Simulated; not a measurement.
**Sc started on a Si site next to Sc started on a Si site in β-Si3N4, 42 atoms, charge −1**

These are results of an electronic-structure code, DFT, PBEsol, PAW, plane waves, not measurements.

Input:

```yaml
crystal:
  lattice:
    - [7.624715, 0.000000, 0.000000]
    - [-3.812357, 6.603197, 0.000000]
    - [0.000000, 0.000000, 8.731299]
  atoms:
    - { symbol: Si, position: [0.166867, 0.764231, 0.080157] }
    - { symbol: Si, position: [0.172580, 0.767240, 0.411438] }
    - { symbol: Si, position: [0.167752, 0.764096, 0.751047] }
    - { symbol: Si, position: [0.235235, 0.409949, 0.755994] }
    - { symbol: Si, position: [0.594917, 0.824315, 0.083392] }
    - { symbol: Si, position: [0.596758, 0.823161, 0.413968] }
    - { symbol: Si, position: [0.589700, 0.823447, 0.750123] }
    - { symbol: Si, position: [0.826559, 0.231352, 0.248652] }
    - { symbol: Si, position: [0.822441, 0.230199, 0.578866] }
    - { symbol: Si, position: [0.818803, 0.225768, 0.915990] }
    - { symbol: Si, position: [0.765891, 0.594006, 0.250938] }
    - { symbol: Si, position: [0.765209, 0.595791, 0.581022] }
    - { symbol: Si, position: [0.761439, 0.591657, 0.910516] }
    - { symbol: Si, position: [0.406025, 0.177077, 0.250362] }
    - { symbol: Si, position: [0.407943, 0.175278, 0.575185] }
    - { symbol: Si, position: [0.403214, 0.176096, 0.918262] }
    - { symbol: Sc, position: [0.234079, 0.411248, 0.086883], spin: 0.5 }
    - { symbol: Sc, position: [0.230625, 0.403107, 0.415943], spin: 0.5 }
    - { symbol: N, position: [0.340279, 0.670838, 0.083506] }
    - { symbol: N, position: [0.331866, 0.664966, 0.418064] }
    - { symbol: N, position: [0.334944, 0.668011, 0.747718] }
    - { symbol: N, position: [0.665651, 0.331885, 0.248992] }
    - { symbol: N, position: [0.668333, 0.338440, 0.580730] }
    - { symbol: N, position: [0.672501, 0.336232, 0.919658] }
    - { symbol: N, position: [0.326283, 0.027142, 0.082169] }
    - { symbol: N, position: [0.330428, 0.026667, 0.413108] }
    - { symbol: N, position: [0.329085, 0.029277, 0.749347] }
    - { symbol: N, position: [0.973090, 0.303400, 0.085187] }
    - { symbol: N, position: [0.973613, 0.302132, 0.416528] }
    - { symbol: N, position: [0.966676, 0.299962, 0.752817] }
    - { symbol: N, position: [0.697561, 0.665648, 0.086213] }
    - { symbol: N, position: [0.696099, 0.665270, 0.418342] }
    - { symbol: N, position: [0.697421, 0.667145, 0.751662] }
    - { symbol: N, position: [0.671676, 0.975296, 0.250494] }
    - { symbol: N, position: [0.669828, 0.968377, 0.585119] }
    - { symbol: N, position: [0.670145, 0.971355, 0.915169] }
    - { symbol: N, position: [0.027747, 0.699435, 0.249705] }
    - { symbol: N, position: [0.026802, 0.701933, 0.581188] }
    - { symbol: N, position: [0.033805, 0.704556, 0.918827] }
    - { symbol: N, position: [0.296805, 0.331942, 0.250702] }
    - { symbol: N, position: [0.303925, 0.329585, 0.584388] }
    - { symbol: N, position: [0.299277, 0.331456, 0.916573] }
  symmetry: { detect: false }
kpoints:
  mp_grid: { grid: [1, 1, 1], shift: [0.25, 0.25, 0.25] }
hamiltonian:
  xc: pbesol
total_charge: -1
magnetization:
  spin_polarized: true
scf:
  occupations: { method: fermi_dirac, width: 0.01 }
relax:
  f_tol: 0.03
  max_steps: 80
  escape_saddle: false
  adjacent_minimum: "off"
output:
  forces: true
  eigenvalues: true
  populations: true
  charged_corrections: { epsilon: 8 }
```

Started with:

```sh
dft run in.yaml --threads 2 --pin off --max-ram 30400MiB --runs-dir r --events-out ev --progress --plain --backend cuda --devices 0, --max-vram 18GiB
```

Output (machine lines and repeated set-up lines are left out; […] marks rows cut from tables):

```
Pseudopotentials: kind: paw
Functional definition: PBEsol
  exchange = pbesol_x
  correlation = pbesol_c
Crystal: 42 atoms, lattice volume = 439.599 Å³
Basis set: ecut = 420 eV, 8663 PW (Γ), exchange–correlation on 108×108×120 points (8 copies of the dense FFT grid, shifted against one another)
Bands: 146, of which v1, the nominal top of the filled ones, is band 104 counted from 1 (103 counted from 0)
Symmetry: 1 space group operations
k-points: 1
Non-local potential: Si, projectors of the file, l = 0: 2, l = 1: 2, l = 2: 2
Non-local potential: Sc, projectors of the file, l = 0: 3, l = 1: 2, l = 2: 3, l = 3: 1
Non-local potential: N, projectors of the file, l = 0: 2, l = 1: 2, l = 2: 1
PAW form: soft (Blöchl's): semilocal exchange-correlation on the pseudo side does not see the compensation charge
PAW frozen core: Si, regenerated for the run's functional, and the local potential with it (the file was generated under x = pbe(κ = 0.804, μ = 0.2195149727645171), c = pbe(β = 0.06672455060314922))
PAW frozen core: Sc, regenerated for the run's functional, and the local potential with it (the file was generated under x = pbe(κ = 0.804, μ = 0.2195149727645171), c = pbe(β = 0.06672455060314922))
PAW frozen core: N, regenerated for the run's functional, and the local potential with it (the file was generated under x = pbe(κ = 0.804, μ = 0.2195149727645171), c = pbe(β = 0.06672455060314922))
PAW one-centre angular grid: Si, 110 points (default); XC on 64 Gauss nodes
[…]
Initial density: superposition of atomic densities (chi_scale 0.1, normalization cell, long waves kept (reshape's long-wave potential 0.26 eV rms))
Starting moments: Σ|m| = 1 μB on 2 of 42 sites
Initial wavefunctions: pseudopotential atomic-orbital guess
Functional: x = pbesol(κ = 0.804, μ = 0.12345679012345678), c = pbesol(β = 0.046)
SCF iter   1: F=—  HF=-23313.344654 eV  |F-HF|=—  |Δ(HF+E_count)|=         —  Δρ=7.68e-2 (↑7.41e-2 ↓7.68e-2)  dr2=1.32e2  dr2_m=1.27e-1  M=0.070 μB ∫|m|=0.337 μB  β_m=0.30  ethr=3.10e-3  ⟨swp⟩=6.0  Hψ=1186  notcnv=0  defer=60
Mixer restart at iter 1: flushing history
[…]
spin=Collinear: Kerker preconditioning applied to the charge; magnetization (m = ρ↑ − ρ↓) channel mixes plain (no charge-response kernel on spin).
SCF iter   2: F=—  HF=-23292.437116 eV  |F-HF|=—  |Δ(HF+E_count)|=    2.09e1  Δρ=4.64e-2 (↑4.40e-2 ↓4.64e-2)  dr2=6.15e1  dr2_m=6.80e-2  M=0.185 μB ∫|m|=0.405 μB  β_m=0.51  ethr=3.10e-3  ⟨swp⟩=3.0  Hψ=544  notcnv=0  defer=74
[…]
Mixer restart at iter 7: flushing history
[…]
Mixer restart at iter 8: flushing history
[…]
spin=Collinear: Resta preconditioning applied to the charge; magnetization (m = ρ↑ − ρ↓) channel mixes plain (no charge-response kernel on spin).
[…]
SCF 1 converged in 16 iterations: F = -23279.300255 eV  dr2 = 4.44e-7
[…]
relax step   1: F+E_penalty+E_count = -23279.30025510 eV  Δ(F+E_penalty+E_count) = +0.000e0 eV  max|allowed force component| = 9.937e0 eV/Å  Δτ_max = 0.0000 Å  (16 SCF iters, dr2 threshold 2.25e-5 eV, accepted)
Initial density: handed on by an earlier stage of this run
Starting moments: Σ|m| = 1 μB on 2 of 42 sites; this step starts from the density that it was given
Initial wavefunctions: those handed on with the density
[…]
spin=Collinear: Resta preconditioning applied to the charge; magnetization (m = ρ↑ − ρ↓) channel mixes plain (no charge-response kernel on spin).
Mixer restart at iter 4: flushing history
relax step   2: F+E_penalty+E_count = -23285.47829173 eV  Δ(F+E_penalty+E_count) = -6.178e0 eV  max|allowed force component| = 4.230e0 eV/Å  Δτ_max = 0.1451 Å  (8 SCF iters, dr2 threshold 1.00e-4 eV, accepted)
[…]
spin=Collinear: Resta preconditioning applied to the charge; magnetization (m = ρ↑ − ρ↓) channel mixes plain (no charge-response kernel on spin).
relax step   3: F+E_penalty+E_count = -23287.14820219 eV  Δ(F+E_penalty+E_count) = -1.670e0 eV  max|allowed force component| = 1.206e0 eV/Å  Δτ_max = 0.2000 Å  (9 SCF iters, dr2 threshold 1.00e-4 eV, accepted)
[…]
spin=Collinear: Resta preconditioning applied to the charge; magnetization (m = ρ↑ − ρ↓) channel mixes plain (no charge-response kernel on spin).
Mixer restart at iter 4: flushing history
relax step   4: F+E_penalty+E_count = -23287.23950008 eV  Δ(F+E_penalty+E_count) = -9.130e-2 eV  max|allowed force component| = 8.634e-1 eV/Å  Δτ_max = 0.2000 Å  (9 SCF iters, dr2 threshold 1.00e-4 eV, accepted)
[…]
spin=Collinear: Resta preconditioning applied to the charge; magnetization (m = ρ↑ − ρ↓) channel mixes plain (no charge-response kernel on spin).
relax step   5: F+E_penalty+E_count = -23287.35037369 eV  Δ(F+E_penalty+E_count) = -1.109e-1 eV  max|allowed force component| = 2.174e-1 eV/Å  Δτ_max = 0.0805 Å  (8 SCF iters, dr2 threshold 6.06e-5 eV, accepted)
preconditioner: auto → Resta (q_TF=auto, 2.406 Å⁻¹)  ε∞=4.0  [insulator: Δε(μ)=0.270 eV  Ē_g=14.593 eV  σ=0.010 eV  W_gap=1.00  n_scr=108 (ndim 8)  ℏωp=25.2 eV  f_vac=0.035  D(μ)=0.00/eV (n_scr^D=0)  ε∞_Penn≈4.0]
spin=Collinear: Resta preconditioning applied to the charge; magnetization (m = ρ↑ − ρ↓) channel mixes plain (no charge-response kernel on spin).
relax step   6: F+E_penalty+E_count = -23287.27423408 eV  Δ(F+E_penalty+E_count) = +7.614e-2 eV  max|allowed force component| = 4.653e-1 eV/Å  Δτ_max = 0.1784 Å  (9 SCF iters, dr2 threshold 3.00e-6 eV, rejected (line search))
preconditioner: auto → Resta (q_TF=auto, 2.406 Å⁻¹)  ε∞=4.0  [insulator: Δε(μ)=0.179 eV  Ē_g=14.625 eV  σ=0.010 eV  W_gap=1.00  n_scr=108 (ndim 8)  ℏωp=25.2 eV  f_vac=0.036  D(μ)=0.03/eV (n_scr^D=0)  ε∞_Penn≈4.0]
spin=Collinear: Resta preconditioning applied to the charge; magnetization (m = ρ↑ − ρ↓) channel mixes plain (no charge-response kernel on spin).
relax step   7: F+E_penalty+E_count = -23287.37112085 eV  Δ(F+E_penalty+E_count) = -2.075e-2 eV  max|allowed force component| = 5.492e-2 eV/Å  Δτ_max = 0.0590 Å  (12 SCF iters, accepted)
preconditioner: auto → Resta (q_TF=auto, 2.406 Å⁻¹)  ε∞=4.0  [insulator: Δε(μ)=0.192 eV  Ē_g=14.598 eV  σ=0.010 eV  W_gap=1.00  n_scr=108 (ndim 8)  ℏωp=25.2 eV  f_vac=0.036  D(μ)=0.01/eV (n_scr^D=0)  ε∞_Penn≈4.0]
spin=Collinear: Resta preconditioning applied to the charge; magnetization (m = ρ↑ − ρ↓) channel mixes plain (no charge-response kernel on spin).
relax step   8: F+E_penalty+E_count = -23287.37274607 eV  Δ(F+E_penalty+E_count) = -1.625e-3 eV  max|allowed force component| = 4.158e-2 eV/Å  Δτ_max = 0.0104 Å  (9 SCF iters, accepted)
preconditioner: auto → Resta (q_TF=auto, 2.406 Å⁻¹)  ε∞=4.0  [insulator: Δε(μ)=0.194 eV  Ē_g=14.598 eV  σ=0.010 eV  W_gap=1.00  n_scr=108 (ndim 8)  ℏωp=25.2 eV  f_vac=0.035  D(μ)=0.01/eV (n_scr^D=0)  ε∞_Penn≈4.0]
spin=Collinear: Resta preconditioning applied to the charge; magnetization (m = ρ↑ − ρ↓) channel mixes plain (no charge-response kernel on spin).
  greatest PAW one-centre occupation: 0.998 electrons in one spin orbital (limit 2), on the Sc atom at site 17 (counted from 0), in its partial waves of l = 0
relax step   9: F+E_penalty+E_count = -23287.37379666 eV  Δ(F+E_penalty+E_count) = -1.051e-3 eV  max|allowed force component| = 1.164e-1 eV/Å  Δτ_max = 0.0380 Å  (9 SCF iters, accepted)
[…]
preconditioner: auto → Resta (q_TF=auto, 2.406 Å⁻¹)  ε∞=4.0  [insulator: Δε(μ)=0.201 eV  Ē_g=14.596 eV  σ=0.010 eV  W_gap=1.00  n_scr=108 (ndim 8)  ℏωp=25.2 eV  f_vac=0.035  D(μ)=0.01/eV (n_scr^D=0)  ε∞_Penn≈4.0]
spin=Collinear: Resta preconditioning applied to the charge; magnetization (m = ρ↑ − ρ↓) channel mixes plain (no charge-response kernel on spin).
[…]
SCF 10 converged in 6 iterations: F = -23287.375242 eV  dr2 = 3.51e-7
relax step  10: F+E_penalty+E_count = -23287.37524188 eV  Δ(F+E_penalty+E_count) = -1.445e-3 eV  max|allowed force component| = 3.094e-2 eV/Å  Δτ_max = 0.0123 Å  (6 SCF iters, dr2 threshold 7.77e-6 eV, accepted)
[…]
preconditioner: auto → Resta (q_TF=auto, 2.406 Å⁻¹)  ε∞=4.0  [insulator: Δε(μ)=0.208 eV  Ē_g=14.597 eV  σ=0.010 eV  W_gap=1.00  n_scr=108 (ndim 8)  ℏωp=25.2 eV  f_vac=0.035  D(μ)=0.01/eV (n_scr^D=0)  ε∞_Penn≈4.0]
spin=Collinear: Resta preconditioning applied to the charge; magnetization (m = ρ↑ − ρ↓) channel mixes plain (no charge-response kernel on spin).
[…]
SCF iter   6: F=-23287.375649 eV  HF=-23287.375649 eV  |F-HF|=1.45e-8  |Δ(HF+E_count)|=   5.74e-8  Δρ=2.40e-6 (↑2.06e-6 ↓2.40e-6)  dr2=8.42e-8  dr2_m=2.07e-9  M=1.000 μB ∫|m|=1.085 μB  β_m=0.74  ethr=4.83e-11  ⟨swp⟩=9.0  Hψ=1462  notcnv=0
SCF iter   7: F=-23287.375649 eV  HF=-23287.375649 eV  |F-HF|=9.93e-10  |Δ(HF+E_count)|=   3.36e-8  Δρ=9.66e-7 (↑7.81e-7 ↓9.66e-7)  dr2=1.74e-8  dr2_m=3.73e-10  M=1.000 μB ∫|m|=1.085 μB  ethr=4.07e-11  ⟨swp⟩=2.0  Hψ=787  notcnv=0
SCF 11 converged in 7 iterations: F = -23287.375649 eV  dr2 = 1.74e-8
relax step  11: F+E_penalty+E_count = -23287.37564887 eV  Δ(F+E_penalty+E_count) = -4.070e-4 eV  max|allowed force component| = 1.427e-2 eV/Å  Δτ_max = 0.0104 Å  (7 SCF iters, accepted)
SCF converged after 7 iterations
Magnetization: 1.0000 μB (104.0000 up, 103.0000 down)
Absolute magnetization: 1.0878 μB (∫|ρ↑−ρ↓|, with the PAW one-centre terms)
Spin contamination: 0.0016 ħ² per cell (⟨S²⟩ above its minimum at these occupations)
Per-site moments (μB) at R_I (Å): [(-0.0002952200117761535, 0.6881933697374168), (9.912162968033797e-5, 0.6891765778332253), (0.00012039349622956006, 0.7140919626344205), (0.0007172690995053287, 0.680555284438374), (2.1169818246543272e-5, 0.6922024400932588), (0.00020632557786966462, 0.6917097352959237), (-9.196407089356531e-5, 0.712501662321546), (0.0002885603235657392, 0.691818884594074), (2.756
Free energy (F): -23287.375649 eV
Harris-Foulkes:  -23287.375649 eV  (|F-HF|=9.93e-10)
Internal energy: -23287.375642 eV  (E = F + TS)
E sigma→0 (E₀):  -23287.375646 eV
Entropy (-TS):   -0.000007 eV (-0.000 meV/atom)
Fermi energy:    8.338514 eV
--- Per-component energies (eV) ---
  E_band       = -79.859796
  E_kinetic    = 4531.220832
  E_local      = -8466.660928  (includes V_loc(G=0)·N_el)
  E_nonlocal   = 1669.615571
  E_hartree    = 2928.484104
  E_xc         = -2574.203424
  E_vxc        = -2915.202757  (∫ρ·V_xc dr)
  E_paw        = -12808.198209  (= ΣΔE_a)
  E_vpaw       = -755.804906  (= ΣTr[D̂ρ^β])
  E_aug_tail   = 0.002440  (compensation charges beyond the density's cutoff)
  E_ewald      = -8569.073419
  E_core_change = 1.437392  (= ΣΔE_core)
  E_smearing   = -0.000007  (= −TS)
  E_closure    = 0.000000  (closes the sum)
  E_deformation_potential = -17.028917  (in the stress; not in F)
  Σ components = -23287.375649   (vs F -23287.375649, Δ=0.00e0)
--- Forces (eV/Å), atoms counted from 1 ---
  atom   1  Si    -0.01186073     0.00260602    -0.00181041
  atom   2  Si    -0.00444580     0.00123815    -0.00000870
  atom   3  Si    -0.00675520     0.00063650     0.00468312
  atom   4  Si     0.00220767    -0.00799504    -0.01427319
  atom   5  Si     0.00541418     0.00515468    -0.00550566
  atom   6  Si    -0.00020534     0.00535445     0.00126556
  atom   7  Si     0.00637650     0.00307727     0.00379511
  atom   8  Si     0.00720498    -0.00076430    -0.00873901
  atom   9  Si     0.00677036     0.00077020    -0.00173646
  atom  10  Si     0.00331012     0.00397609    -0.00068512
  atom  11  Si     0.00991179     0.00687833    -0.00786905
  atom  12  Si     0.00013140     0.00390297     0.00798563
  atom  13  Si     0.00313291    -0.00079676    -0.00243035
  atom  14  Si    -0.00321104     0.00768601    -0.00404137
  atom  15  Si    -0.00242267     0.00236005    -0.00586986
  atom  16  Si    -0.01029773    -0.00028169     0.00291239
  atom  17  Sc    -0.00579745    -0.00451727     0.00666806
  atom  18  Sc     0.00905514     0.00471551     0.00847372
  atom  19  N      0.00506750    -0.00553562     0.00656917
  atom  20  N      0.00449708    -0.00381525    -0.00229914
  atom  21  N      0.00029316     0.00525134     0.00079478
  atom  22  N     -0.00639339     0.00166106     0.00220551
  atom  23  N     -0.00104438    -0.00083785    -0.00058599
  atom  24  N      0.00017884     0.00128571    -0.00099998
  atom  25  N      0.00682311     0.00667271    -0.00958178
  atom  26  N      0.00486723    -0.00174075     0.00424447
  atom  27  N     -0.00102465     0.00052253     0.00438308
  atom  28  N      0.00143126     0.00081810     0.00314146
  atom  29  N     -0.00224014    -0.00028614     0.00336483
  atom  30  N     -0.00188496    -0.00471360     0.00604854
  atom  31  N      0.00437273    -0.00117089     0.00792210
  atom  32  N     -0.00834465    -0.00393210    -0.00248930
  atom  33  N     -0.00074480     0.00113088    -0.00328405
  atom  34  N     -0.00222531    -0.00134859     0.00696997
  atom  35  N     -0.00195087    -0.00010499    -0.00077840
  atom  36  N      0.00104368    -0.00736315    -0.00152456
  atom  37  N     -0.00690630    -0.00387648    -0.00123738
  atom  38  N      0.00027718     0.00038748    -0.00456503
  atom  39  N     -0.00119260     0.00135858     0.00036940
  atom  40  N     -0.00766544    -0.01214467    -0.00395402
  atom  41  N     -0.00635402    -0.00130984    -0.00205932
  atom  42  N      0.01060913    -0.00505391     0.00455347
  max |Σ_I F_I| component: 1.44e-4 eV/Å
--- Charged-cell corrections in eV (Makov–Payne, q = -1.000 e, ε = 8.000) ---
  F (periodic)     = -23287.375649  (uncorrected; the corrections below are reported, never added to it)
  E_corr1          = +0.333537  (monopole, q²α_M/2εL)
  F Makov-Payne    = -23287.042111  (F + E_corr1; no measured alignment; for a localised charge, not one spread in a band: unchecked)
--- Band table (eV) ---
  k-point 0 ↑: bands = ["-38.0277", "-37.9201", "-17.3281", "-17.1022", "-17.0066", "-16.9690", "-16.9400", "-16.8923", "-9.2573", "-8.8745", "-8.6386", "-8.4340", "-8.2600", "-7.8518", "-7.6141", "-7.4871", "-7.2927", "-7.0796", "-6.8897", "-6.7738", "-6.5566", "-6.4919", "-6.2774", "-6.2189", "-6.1637", "-5.8924", "-5.8547", "-5.5956", "-5.5526", "-5.3654", "-5.0910", "-4.5673", "-1.0457", "-0.6 …
  k-point 0 ↓: bands = ["-38.0141", "-37.9043", "-17.3105", "-17.0783", "-16.9920", "-16.9576", "-16.9232", "-16.8687", "-9.2329", "-8.8379", "-8.6154", "-8.4005", "-8.2257", "-7.8185", "-7.5842", "-7.4660", "-7.2523", "-7.0441", "-6.8548", "-6.7432", "-6.5401", "-6.4557", "-6.2537", "-6.2011", "-6.1353", "-5.8302", "-5.7913", "-5.5598", "-5.4644", "-5.3095", "-5.0031", "-4.3845", "-1.0327", "-0.6 …
--- Relaxed structure (11 steps of the walk, 10 accepted, 0 SCFs on fresh bases) ---
  F+E_penalty+E_count = -23287.37564887 eV   max|allowed force component| = 1.427e-2 eV/Å
  atoms:
    - { symbol: Si, position: [0.1595628125176158, 0.7751052066881561, 0.085145213699642] }
    - { symbol: Si, position: [0.16603168751922087, 0.7742492253699204, 0.41568742956677657] }
    - { symbol: Si, position: [0.1664930406223018, 0.7515470209677955, 0.7503910712836405] }
    - { symbol: Si, position: [0.2240641036084376, 0.38683970501429693, 0.748315740673364] }
    - { symbol: Si, position: [0.6018512143380002, 0.8423308446795994, 0.08323668792502918] }
    - { symbol: Si, position: [0.5948763273942981, 0.8350571284552699, 0.4175475385771174] }
    - { symbol: Si, position: [0.5871175861887701, 0.8217561876466297, 0.7504053827526296] }
    - { symbol: Si, position: [0.8322587101419614, 0.23622431703324295, 0.2503111217688014] }
    - { symbol: Si, position: [0.8240066741367073, 0.23184952584724794, 0.5837385860783284] }
    - { symbol: Si, position: [0.8272284438797913, 0.23449778905224458, 0.9167460212808833] }
    - { symbol: Si, position: [0.7502668563985699, 0.5858065369171559, 0.25033559736268546] }
    - { symbol: Si, position: [0.7588115684124032, 0.5878534494405514, 0.5842413055291424] }
    - { symbol: Si, position: [0.7570048138359271, 0.5875946906492697, 0.9151547927609628] }
    - { symbol: Si, position: [0.4182036748636331, 0.17260257879754415, 0.2502740123734484] }
    - { symbol: Si, position: [0.4085963400105002, 0.16206505523681997, 0.5886597231992844] }
    - { symbol: Si, position: [0.40864926137959495, 0.1622845068808919, 0.9093110859817422] }
    - { symbol: Sc, position: [0.25863664682428344, 0.4324066328900867, 0.07073622601424591] }
    - { symbol: Sc, position: [0.2487771636207176, 0.4118553241094389, 0.41893860270751465] }
    - { symbol: N, position: [0.3479194007820364, 0.7234503797072868, 0.0859864414842037] }
    - { symbol: N, position: [0.34101001013411036, 0.7034671748423001, 0.4148391701301069] }
    - { symbol: N, position: [0.32598604197224496, 0.6486987533565634, 0.7542199411833235] }
    - { symbol: N, position: [0.6726679452358539, 0.33316744463382947, 0.2497235981118192] }
    - { symbol: N, position: [0.6646715434764863, 0.33048817426168026, 0.5875769261832385] }
    - { symbol: N, position: [0.6644428057230615, 0.33031008196566636, 0.9136237085294566] }
    - { symbol: N, position: [0.32288654569234176, 0.03490108015433917, 0.08201924146733947] }
    - { symbol: N, position: [0.3263333196379262, 0.03473225577786379, 0.41656531495037574] }
    - { symbol: N, position: [0.345838389331289, 0.006820652499428387, 0.7495569564006571] }
    - { symbol: N, position: [0.9573851416182548, 0.3016709871425977, 0.08206163977017719] }
    - { symbol: N, position: [0.9531721599714511, 0.29814066381921206, 0.41922696770602264] }
    - { symbol: N, position: [0.9683217606000009, 0.3056065314464889, 0.7496483918884035] }
    - { symbol: N, position: [0.679333533468347, 0.6605690625690783, 0.08042726158457529] }
    - { symbol: N, position: [0.6811801469396587, 0.6597369928696346, 0.41935004231061407] }
    - { symbol: N, position: [0.6925485878734248, 0.665818550491974, 0.7498012133406555] }
    - { symbol: N, position: [0.6879153791962777, 0.9749844170160505, 0.2512958089143412] }
    - { symbol: N, position: [0.6733196358399904, 0.9693146631541913, 0.5874199914455431] }
    - { symbol: N, position: [0.6781521518593029, 0.9722270443986174, 0.9122974021821757] }
    - { symbol: N, position: [0.01506858869809119, 0.7104005783280262, 0.2507344597975359] }
    - { symbol: N, position: [0.022137641184579948, 0.7009807010788807, 0.5837331926889754] }
    - { symbol: N, position: [0.019905051923814976, 0.7005071207472015, 0.9166559736897607] }
    - { symbol: N, position: [0.34083326992430063, 0.33779743104519727, 0.240173641615306] }
    - { symbol: N, position: [0.30056911184872354, 0.3037781727764697, 0.6029413583421912] }
    - { symbol: N, position: [0.29584191137569543, 0.29947336024126026, 0.8958892167479632] }
--- Löwdin populations: 42 sites ---
  site symbol       q [e]    m [muB]
     0     Si      2.6047    -0.0092
     1     Si      2.6072    -0.0008
[…]
    40      N      5.9344     0.0509
    41      N      5.9023     0.1212
  spilling = 0.012854 (of n_electrons = 207.000000)
```

Total energies depend on the potentials used, so only differences within one code and one set of settings carry meaning.

One k point and one spin start were run, so the state needn't be the lowest, and an added charge can sit in a band of the host.

Time: 45 s of wall time on one NVIDIA H100 with 2 processor threads, on a host shared with other runs; peak host memory 1.3 GiB.
